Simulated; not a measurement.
AlP:
```
AlP
1.0
    3.82091     0.00000     0.00000
   -1.91045     3.30900     0.00000
    0.00000     0.00000     8.63292
Al P
3 3
Direct
  0.00000   0.49982   0.66667
  0.50018   0.50018   0.00000
  0.49982   0.00000   0.33333
  0.00000   0.49989   0.16667
  0.50011   0.50011   0.50000
  0.49989   0.00000   0.83333
```

Cartesian axes are those of the cell as given.

**Question.** Give the high-frequency dielectric tensor and the Born effective charge tensors of the independent atoms from DFPT, DFT-PBEsol with PAW potentials.

**Answer.** 
ε∞:
```
12.6  0.00  0.00
0.00  12.6  0.00
0.00  0.00  14.0
```
Z* of atom 1 (Al), rows: field, columns: displacement, in e:
```
2.97  0.41  0.00
0.41  2.50  0.00
0.00  0.00  2.64
```
Z* of atom 4 (P), rows: field, columns: displacement, in e:
```
-2.90  -0.30   0.00
-0.30  -2.56   0.00
 0.00   0.00  -2.64
```

Space group P6_422. The start of the workflow was typed in or built on a structure type; neither database checked (COD, Materials Project) lists it. It is not the phase usual at ambient conditions (space group No. 216). The PBEsol relaxation kept the symmetry of its start; its stability against distortions is not shown here.

Potentials: the earlier of the program's two PAW sets. The files were generated under PBE; for other functionals the program regenerates the frozen cores, and for LDA and PBEsol the local potential too.
